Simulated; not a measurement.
AcAs: competing structure types

Method: PBEsol, scalar-relativistic; spin polarisation where moments were expected; PAW, 600 eV, Gaussian smearing of 0.05 eV.

9 relaxed cells of AcAs are compared, each from another structure type and at zero pressure. Energies are at 0 K and, with meshes that differ between cells, good to about 5 meV/atom.

| start | final group | ΔE (meV/atom) | V (Å³/atom) | gap (eV) | B0 (GPa) | unlike neighbours of Ac | their mean distance (Å) |
| --- | --- | --- | --- | --- | --- | --- | --- |
| CuPt-type | Fm-3m | 0 | 32.07 | ≈0 (semimetal) | 66 | 6 | 3.18 |
| antiNiAs | P6_3/mmc | 89 | 31.63 | semimetal (overlap 0.3) | 63 | 6 | 3.17 |
| CrB-type | Cmcm | 153 | 29.95 | semimetal (overlap 0.2) | – | 7 | 3.28 |
| NiAs-type | P6_3/mmc | 198 | 32.81 | ≈0 (semimetal) | 59 | 6 | 3.21 |
| WC-type | P-6m2 | 247 | 32.08 | ≈0 (semimetal) | 58 | 6 | 3.19 |
| wurtzite | P6_3/mmc | 260 | 38.93 | 0.24 | – | 5 | 3.11 |
| CsCl-type‡ | Pm-3m | 295 | 27.69 | semimetal (overlap 0.6) | 67 | 8 | 3.30 |
| zincblende | F-43m | 520 | 42.16 | 0.99 | 41 | 4 | 3.01 |
| PtS-type | P4_2/mmc | 950 | 42.05 | metal | 42 | 4 | 3.06 |

Unlike neighbours are counted within 20 % of the shortest unlike distance from the first Ac site.

The lowest is the CuPt-type start (final group Fm-3m, that is rocksalt), 89 meV/atom under the antiNiAs start (final group P6_3/mmc); for scale, kT at 300 K is 26 meV. The bonds lengthen as the coordination of Ac rises (3.04 Å with 4 neighbours, a mean of 2 cells, 3.11 Å with 5 neighbours, 3.18 Å with 6 neighbours, a mean of 4 cells, 3.28 Å with 7 neighbours, 3.30 Å with 8 neighbours), since the same electrons are shared among more bonds, and yet the volume falls (42.1, 38.9, 32.1, 29.9, 27.7 Å³/atom), because higher coordination packs the atoms more densely. Some starts (CuPt-type to rocksalt; wurtzite to h-MgO-type) relaxed away from their type, so their rows describe the final cell. The structure decides whether a gap opens: wurtzite (0.24 eV), zincblende (0.99 eV) have one, while PtS-type comes out metallic.

Most of these cells are trial structures from prototypes, so the list needn't hold the true ground state. ‡ The elastic check found it unstable, so the cell may be held only by its symmetry; for metals the mesh of that check is too coarse to be sure. No mark: no distortion tried lowers the energy by 0.5 meV/atom or more (2 in metals), or none was tried. The heavy elements are treated without spin–orbit coupling. All functionals run on datasets generated with PBE. Semimetal marks a closed-shell electron count whose filled and empty bands touch or overlap (in eV, over the k-mesh); semilocal functionals overstate such overlaps, so the smaller ones may in fact be gaps. Gaps are (generalised) Kohn–Sham gaps.

All runs used the PAW datasets of the set soft_2.

Wall times with 2 to 4 atoms in the input, where recorded: PBEsol single point (17 runs), 3 to 54 s each; PBEsol fixed-volume relaxation (20 runs), 5.5 to 45 s each. They ran on 4 threads of various Arm Neoverse and Intel Xeon processors (where recorded). Launch command of the longest: `dft run input.yaml --threads 4 --pin off --max-ram 4096MiB --backend cpu --events-out ev --progress --plain --runs-dir out`. This isn't a like-for-like benchmark. Some hosts were shared with other jobs. The program was a development build.
